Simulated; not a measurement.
Al₃Pt₂ (space group P-3m1)

```xyz
10
Lattice="4.1728 0.0000 0.0000 -2.0864 3.6138 0.0000 0.0000 0.0000 10.3010" Properties=species:S:1:pos:R:3 pbc="T T T"
Al     0.0000     0.0000     0.0000
Al     0.0000     0.0000     5.1505
Al     0.0000     2.4092     3.3308
Al     0.0000     2.4092     8.4813
Al     2.0864     1.2046     1.8196
Al     2.0864     1.2046     6.9701
Pt     0.0000     2.4092     0.8502
Pt     0.0000     2.4092     6.0007
Pt     2.0864     1.2046     4.3003
Pt     2.0864     1.2046     9.4508
```

The atoms are displaced by Q × the pattern below (from a DFPT mode at A = (0.0, 0.0, 0.5), largest move 1; Q in Å), at fixed cell. It is one choice among 2 degenerate patterns. (q is in reciprocal vectors of the primitive cell; the cell shown is doubled to hold the pattern.)

| atom | x | y | z |
|---|---|---|---|
| Al1 | 0.000 | -0.895 | 0.000 |
| Al2 | 0.000 | 0.895 | 0.000 |
| Al3 | 0.000 | 0.472 | 0.000 |
| Al4 | 0.000 | -0.472 | 0.000 |
| Al5 | 0.000 | -0.472 | 0.000 |
| Al6 | 0.000 | 0.472 | 0.000 |
| Pt7 | 0.000 | -1.000 | 0.000 |
| Pt8 | 0.000 | 1.000 | 0.000 |
| Pt9 | 0.000 | 1.000 | 0.000 |
| Pt10 | 0.000 | -1.000 | 0.000 |

Calculation: LDA (plane waves to 420 eV, PAW, scalar-relativistic). k mesh 13×13×5 (Γ-centred), Fermi-Dirac smearing 0.05 eV. The energy includes the smearing's −TS. With partly filled bands, energies and forces of such displacements shift with the k mesh and the smearing. Al3Pt2 is run without spin polarisation. Al3Pt2 was relaxed with its symmetry unable to fall. Spin-orbit coupling is left out, though Pt is heavy. This structure of Al3Pt2 comes from the Materials Project and wasn't matched to a measured cell, so whether it has been observed is unchecked. ΔE is measured from the undisplaced structure.

| Q (Å) | ΔE (eV/cell) | −dE/dQ from forces (eV/Å) |
|---|---|---|
| -0.180 | 0.212 | 2.357 |
| -0.150 | 0.147 | 1.962 |
| -0.120 | 0.094 | 1.568 |
| -0.090 | 0.053 | 1.175 |
| -0.060 | 0.023 | 0.783 |
| -0.030 | 0.006 | 0.391 |
| 0.000 | 0.000 | 0.000 |
| 0.030 | 0.006 | -0.391 |
| 0.060 | 0.023 | -0.783 |
| 0.090 | 0.053 | -1.175 |
| 0.120 | 0.094 | -1.568 |
| 0.150 | 0.147 | -1.962 |
| 0.180 | 0.212 | -2.357 |

Read from the data:

The energy at Q = 0.180 Å comes out as 212 meV/cell. Space group of the distorted cell: C2/m (No. 12), lowered from P-3m1. Symmetry of the curve: even: the same for both signs. Shape of the curve: a single well with its minimum at or next to zero displacement. Harmonic wavenumber from the curvature (finite differences): 65 cm⁻¹. Wavenumber by perturbation theory (DFPT, on another k mesh): 65 cm⁻¹.

(A displaced cell: forces are minus the slopes of the energy, force constants its curvatures, and phonons follow from these.)
